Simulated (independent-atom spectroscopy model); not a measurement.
**Angle-resolved photoemission from 4.5 nm TiN on GaN**

Simulated: angle-resolved photoelectron peak ratio of a uniform film on a substrate, with effective attenuation lengths from TPP-2M inelastic mean free paths (nominal band gaps) corrected for elastic scattering by the single-scattering albedo, Dirac-Hartree-Slater cross sections, magic-angle geometry in the dipole approximation. Angles are from the surface normal. Film TiN (4.89 g/cm³) on GaN (6.15 g/cm³), photon energy 5414.7 eV, peaks Ti 1s (film) and Ga 2s (substrate).

Attenuation lengths: 0.840 nm for the film peak in the film, 5.64 nm for the substrate peak in the film and 5.36 nm in the substrate.

The ratio is R = R∞·[1 − exp(−d/(L_f cos θ))]/exp(−d/(L_s cos θ)), with L_f and L_s the first two lengths and R∞ = 0.9119 the ratio of the bulk signals, which holds the third.

```tsv
emission angle (°)	film/substrate ratio
0	2.01
10	2.04
20	2.12
30	2.29
40	2.58
45	2.82
50	3.15
55	3.66
```
